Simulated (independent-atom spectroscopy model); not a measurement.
**Simulated characterisation of Te₃As₂**

Density 6.217 g/cm³ (from a cell in the Crystallography Open Database); formula mass 533 g/mol; mass fractions Te 71.9 %, As 28.1 %.

**Core-loss edges.** Simulated for a thin specimen: atoms × partial cross section (first Born approximation, Dirac-Hartree-Slater continuum), single scattering, no white lines or giant resonances. Listed are K, p, d and f edges from 35 to 3200 eV; where a pair is split by more than 0.35 of the window only the lower edge is given, and overlap of windows is ignored.

Conditions: 80 keV beam, collection semi-angle 20 mrad, window 100 eV.

```
edge (eV)  assignment  relative intensity  cross section (b)
       40     Te N4,5               100.0           1.16e+06
       42     As M4,5                18.6             322000
      103     Te N2,3                 2.4              27200
      141     As M2,3                 1.0              17300
      573     Te M4,5                 1.3              14900
      821       Te M3               0.072                835
     1324       As L3               0.027                475
```

**Photoelectron survey.** Peak areas are calculated for a homogeneous solid (computed cross sections, dipole angular factors, TPP-2M paths, tabulated binding energies of the elements, no chemical shifts). The TPP-2M gap parameter is set to 0, which shortens the paths if the solid is an insulator. Listed are full shells bound by more than 14 eV, with kinetic energy above 150 eV and area above 1 % of the strongest (a doublet is listed only if both partners pass the cuts on binding and kinetic energy, and then whole if its stronger partner passes 1 %); Auger lines and the 2s levels of N, O and F are left out, and shallow levels are bands in real solids.

Conditions: photon energy 1486.7 eV, 60° between source and analyser.

| binding energy (eV) | assignment | relative intensity |
| --- | --- | --- |
| 40.4 | Te 4d5/2 | 17.1 |
| 41.7 | As 3d | 9.6 |
| 41.9 | Te 4d3/2 | 11.9 |
| 103.3 | Te 4p | 24.6 |
| 141.2 | As 3p3/2 | 13.9 |
| 146.2 | As 3p1/2 | 7.2 |
| 169.4 | Te 4s | 7.0 |
| 204.7 | As 3s | 6.8 |
| 573.0 | Te 3d5/2 | 100.0 |
| 583.4 | Te 3d3/2 | 68.6 |
| 820.8 | Te 3p3/2 | 47.1 |
| 870.8 | Te 3p1/2 | 21.3 |
| 1006.0 | Te 3s | 13.2 |

**X-ray optical constants.** With n = 1 − δ + iβ, δ and β are computed by summing Henke factors over the formula unit; they are rough near edges. The attenuation length counts photoabsorption alone, and no critical angle is given where β exceeds 0.3 δ.

| hν (eV) | δ | β | attenuation length (μm) | critical angle (°) |
| --- | --- | --- | --- | --- |
| 91.84 | 2.315e-02 | 6.190e-02 | 0.0174 | – |
| 304 | 4.655e-03 | 2.442e-03 | 0.133 | – |
| 392.4 | 2.964e-03 | 1.356e-03 | 0.185 | – |
| 524.9 | 1.233e-03 | 6.191e-04 | 0.304 | – |
| 924 | 8.654e-04 | 5.206e-04 | 0.205 | – |
| 929.7 | 8.582e-04 | 5.116e-04 | 0.207 | – |
| 5414.7 | 3.447e-05 | 6.967e-06 | 2.62 | 0.476 |
| 5970 | 2.913e-05 | 4.936e-06 | 3.35 | 0.437 |
| 12398.4 | 6.856e-06 | 5.346e-07 | 14.9 | 0.212 |
| 22162.9 | 2.170e-06 | 6.132e-08 | 72.6 | 0.119 |

The total electron density is 1.56 per Å³.

**Photon attenuation.** Mixture-rule values, computed from tabulated elemental coefficients (Elam et al. 2002): photoabsorption, coherent and incoherent scattering.

```
hν (keV)  μ/ρ (cm²/g)  half-value layer (mm)  photo (%)  coherent (%)  incoherent (%)
       5        724.1                0.00154       99.4           0.6             0.0
    8.41        188.8                0.00591       98.5           1.5             0.0
      15        64.21                 0.0174       97.5           2.4             0.1
      20        29.67                 0.0376       96.0           3.7             0.3
      40        16.74                 0.0666       96.9           2.4             0.6
    56.7        6.609                  0.169       94.8           3.5             1.7
      80        2.629                  0.424       90.8           4.9             4.3
     104        1.322                  0.844       85.4           6.2             8.4
   122.1       0.8820                   1.26       80.7           7.0            12.3
     300       0.1530                   7.29       35.8           7.6            56.5
```
